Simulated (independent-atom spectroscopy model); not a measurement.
## Angle-resolved photoemission from 1.1 nm CeO₂ on Si

Simulated: angle-resolved photoelectron peak ratio of a uniform film on a substrate, with effective attenuation lengths from TPP-2M inelastic mean free paths (nominal band gaps) corrected for elastic scattering by the single-scattering albedo, Dirac-Hartree-Slater cross sections, magic-angle geometry in the dipole approximation. Angles are from the surface normal. Film CeO₂ (6.48 g/cm³) on Si (2.33 g/cm³), photon energy 1486.7 eV, peaks Ce 3d5/2 (film) and Si 2s (substrate).

Attenuation lengths: 0.998 nm for the film peak in the film, 1.90 nm for the substrate peak in the film and 2.75 nm in the substrate.

The ratio is R = R∞·[1 − exp(−d/(L_f cos θ))]/exp(−d/(L_s cos θ)), with L_f and L_s the first two lengths and R∞ = 5.128 the ratio of the bulk signals, which holds the third.

```csv
emission angle (°),film/substrate ratio
0,6.11
10,6.22
20,6.56
30,7.21
40,8.33
45,9.19
50,10.4
55,12.0
```
